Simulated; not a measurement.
InP (zinc blende, F-43m) under volume change, PBEsol in a plane-wave PAW code, scaled uniformly.

```
V (Å³/atom)  E − E(relaxed) (meV/atom)     P (GPa)  gap on the k-mesh (eV)
-----------  -------------------------  ----------  ----------------------
23.104                            51.1        7.83                    1.07
23.866                            21.4        4.77                    0.90
24.628                             5.0        2.18                    0.73
25.389                             0.0        0.00                    0.57
26.151                      (withheld)  (withheld)              (withheld)
26.913                      (withheld)  (withheld)              (withheld)
27.674                            36.5       -4.71                    0.11
```

Task: Complete the blanks.

Result: 
- 26.913, E − E(relaxed) (meV/atom): 17.1
- 26.913, P (GPa): -3.40
- 26.913, gap on the k-mesh (eV): 0.26
- 26.151, E − E(relaxed) (meV/atom): 4.5
- 26.151, P (GPa): -1.85
- 26.151, gap on the k-mesh (eV): 0.41

Task: What does a third-order Birch–Murnaghan fit give for V₀, B₀ and B′?

Result: V₀ = 25.39 Å³/atom, B₀ = 66.8 GPa, B′ = 4.6.

Task: How does the gap respond to pressure near equilibrium?

Result: dE_g/d ln V ≈ -5.3 eV, so dE_g/dP = −(dE_g/d ln V)/B₀ ≈ 80 meV/GPa (for the gap sampled on this mesh).

The cell was relaxed with PBEsol under the symmetry of its start. Scalar-relativistic: spin–orbit coupling is off unless named, which matters more the heavier the elements.

Potentials: the later of the program's two PAW sets.
